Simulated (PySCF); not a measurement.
A molecule has these computed properties:

```
Quantity                                                                                             Value
----------------------------------------------------------------------------------------------  ----------
orbital gap (PBE/def2-TZVP, PySCF; gas phase, geometry PBE-D3(BJ)/def2-SVP)                        6.55 eV
dipole moment (r2SCAN/def2-TZVP, PySCF; gas phase, geometry PBE0-D3(BJ)/def2-SVP)                   5.37 D
mean static polarisability (r2SCAN/def2-TZVP, PySCF; gas phase, geometry PBE0-D3(BJ)/def2-SVP)  54.9 bohr³
dipole moment (PBE/def2-TZVP, PySCF; gas phase, geometry PBE-D3(BJ)/def2-SVP)                       5.24 D
highest occupied level (PBE/def2-TZVP, PySCF; gas phase, geometry PBE-D3(BJ)/def2-SVP)            -6.90 eV
highest occupied level (r2SCAN/def2-TZVP, PySCF; gas phase, geometry PBE0-D3(BJ)/def2-SVP)        -7.23 eV
mean static polarisability (PBE/def2-TZVP, PySCF; gas phase, geometry PBE-D3(BJ)/def2-SVP)      57.4 bohr³
orbital gap (r2SCAN/def2-TZVP, PySCF; gas phase, geometry PBE0-D3(BJ)/def2-SVP)                    7.43 eV
```

**Question.** Which substance is it?
(A) C4H6O3 (SMILES CC1COC(=O)O1)
(B) C4H9FSi (SMILES F[SiH]1CCCC1)
(C) C2H8FGaO (SMILES O.[CH3][Ga]([CH3])[F])
(D) C4H4BFO (SMILES C#CB(F)C(C)=O)

**Answer.** A, C4H6O3 (SMILES CC1COC(=O)O1). The others differ: C2H8FGaO (SMILES O.[CH3][Ga]([CH3])[F]) has dipole moment 2.59 D (PBE/def2-TZVP, PySCF; gas phase, geometry PBE0-D3(BJ)/def2-SVP) and orbital gap 5.60 eV (PBE/def2-TZVP, PySCF; gas phase, geometry PBE0-D3(BJ)/def2-SVP); C4H4BFO (SMILES C#CB(F)C(C)=O) has orbital gap 2.87 eV (PBE/def2-TZVP, PySCF; gas phase, geometry B3LYP-D3(BJ)/def2-SVP) and highest occupied level -5.71 eV (PBE/def2-TZVP, PySCF; gas phase, geometry B3LYP-D3(BJ)/def2-SVP); C4H9FSi (SMILES F[SiH]1CCCC1) has dipole moment 1.90 D (PBE/def2-TZVP, PySCF; gas phase, geometry B3LYP-D3(BJ)/def2-SVP) and mean static polarisability 71.2 bohr³ (PBE/def2-TZVP, PySCF; gas phase, geometry B3LYP-D3(BJ)/def2-SVP).
